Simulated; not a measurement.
Si:
```yaml
crystal:
  lattice:
    - [5.43862, 0.00000, 0.00000]
    - [0.00000, 5.43862, 0.00000]
    - [0.00000, 0.00000, 26.00000]
  atoms:
    - { symbol: Si, position: [0.79596, 0.50000, 0.50000] }
    - { symbol: Si, position: [0.20404, 0.50000, 0.50000] }
    - { symbol: Si, position: [0.50000, 0.79596, 0.50000] }
    - { symbol: Si, position: [0.50000, 0.20404, 0.50000] }
```
The layer is periodic in x and y and isolated along z.

Relaxed with PBE.

Task: All from DFT-PBE with PAW potentials, unless another level is named. Give the electronic character.

Result: metallic.

Task: And the work function?

Result: 4.71 eV.

Space group P4/mmm. The layer was typed in or built on a layer type; whether it exists free-standing was not checked. It is flat by the symmetry kept. Symmetry was held in the PBE relaxation; whether a distortion lowers the energy is not shown.

Potentials: the later of the program's two PAW sets.
